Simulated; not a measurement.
A starting guess for Ta:

```yaml
crystal:
  lattice:
    - [0.00000, 3.06456, 3.06456]
    - [3.06456, 0.00000, 3.06456]
    - [3.06456, 3.06456, 0.00000]
  atoms:
    - { symbol: Ta, position: [0.00000, 0.00000, 0.00000] }
    - { symbol: Ta, position: [0.25000, 0.25000, 0.25000] }
```

Question: What pressure does plane-wave PAW r²SCAN find here?

Answer: -2.3 GPa.

Question: Cell and atoms are relaxed under the start's symmetry. What changes?

Answer: The volume shrinks by 3.4 % and the energy changes by -7 meV/atom; space group Fd-3m. Structure at the end of this first relaxation, on a coarse k-mesh:
```yaml
crystal:
  lattice:
    - [0.00000, 3.02931, 3.02931]
    - [3.02931, 0.00000, 3.02931]
    - [3.02931, 3.02931, 0.00000]
  atoms:
    - { symbol: Ta, position: [0.00000, 0.00000, 0.00000] }
    - { symbol: Ta, position: [0.25000, 0.25000, 0.25000] }
```

The start of the workflow was typed in or built on a structure type; neither database checked (COD, Materials Project) lists it. It is not the phase usual at ambient conditions (space group No. 229). Symmetry was held in the r²SCAN relaxation; whether a distortion lowers the energy is not shown. No spin polarisation was allowed. Spin–orbit coupling is left out wherever it is not named.

Potentials: the earlier of the program's two PAW sets. The files were generated under PBE; for other functionals the program regenerates the frozen cores, and for LDA and PBEsol the local potential too.
